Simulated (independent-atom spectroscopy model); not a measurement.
Model calculation of the refractive index n = 1 − δ + i β from Henke atomic scattering factors, independent atoms; the tables cover 30 eV to 30 keV.

The intended calculation: V₃H₄NO₇, density 3.011 g/cm³, photon energy 1486.7 eV.

**Question.** This was typed. What does the program do?

```yaml
formula: V3H4NO7
density: -3.011   # g/cm3
photon_energy: 1486.7   # eV
```

**Answer.** It refuses the input: density must be positive. The density has a minus sign. The sound input gives δ = 2.765e-04 and β = 3.939e-05.
